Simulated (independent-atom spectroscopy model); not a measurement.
Simulated without chemical shifts from Dirac-Slater cross sections, dipole angular factors and TPP-2M paths; analyser transmission is flat. The TPP-2M gap parameter is set to 0, which shortens the paths if the solid is an insulator. At this photon energy non-dipole terms are ignored and TPP-2M is extrapolated. Listed are full shells bound by more than 14 eV, with kinetic energy above 150 eV and area above 1 % of the strongest (a doublet is listed only if both partners pass the cuts on binding and kinetic energy, and then whole if its stronger partner passes 1 %); Auger lines and the 2s levels of N, O and F are left out, and shallow levels are bands in real solids. Conditions: photon energy 2984.3 eV, 60° between source and analyser; density 2.796 g/cm³.

Question: Every element of the compound shows at least one peak. Which elements are present, and in what ratio?

```tsv
binding energy (eV)	relative intensity
18.3	5.6
34.8	8.4
66.2	14.8
68.0	7.8
110.8	14.9
294.6	35.1
297.3	18.2
378.6	62.8
532.0	47.8
852.7	100.0
870.0	52.3
1008.6	72.3
```

In this model the signal per atom, relative to the largest, is 0.314 for the peak at 378.6, 1.00 for the peak at 852.7, 0.239 for the peak at 532.0.

Answer: K₂NiO₂. Assignments: 18.3 K 3p, 34.8 K 3s, 66.2 Ni 3p3/2, 68.0 Ni 3p1/2, 110.8 Ni 3s, 294.6 K 2p3/2, 297.3 K 2p1/2, 378.6 K 2s, 532.0 O 1s, 852.7 Ni 2p3/2, 870.0 Ni 2p1/2, 1008.6 Ni 2s. Intensity over signal per atom gives K 62.8/0.314 ≈ 200, Ni 100.0/1.00 ≈ 100, O 47.8/0.239 ≈ 200, in the ratio 2 : 1 : 2.
